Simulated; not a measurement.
This run works on a generated trial structure, not on a known crystal.

Input and command of a plane-wave DFT calculation:

```yaml
crystal:
  lattice:
    - [4.72552077, 0.0, 0.0]
    - [0.0, 4.72552077, 0.0]
    - [0.0, 0.0, 5.8648893]
  atoms:
    - { symbol: Tl, position: [0.5, 0.0, 0.5] }
    - { symbol: Tl, position: [0.0, 0.5, 0.5] }
    - { symbol: Tl, position: [0.0, 0.0, 0.0] }
    - { symbol: Ga, position: [0.0, 0.0, 0.5] }
basis:
  ecutwfc: 420
kpoints:
  mp_grid: { grid: [4, 4, 4] }
hamiltonian:
  xc: pbe
scf:
  occupations: { method: gaussian, width: 0.2 }
  lower_state_search: "off"
output:
  forces: true
  stress: true
  eigenvalues: true
relax:
  adjacent_minimum: "off"
  f_tol: 0.08
  max_steps: 16
  cell: { stress_tol: 0.8 }
```

```bash
dft run input.yaml --threads 1 --pin off --max-ram 2560MiB --backend cpu --events-out ev --progress --plain --runs-dir out
```

Processor: Intel(R) Xeon(R) Processor @ 2.50GHz (Skylake/Cascade Lake), 1 thread, on a host shared with other jobs.

Problem. How long does it run, and how much memory does it take?

Solution. About 62 s, peak memory 0.47 GiB. It solves 32 bands at 18 k points (after reduction by symmetry) with about 3593 plane waves (on the last cell), in 35 SCF iterations over 5 ionic steps.
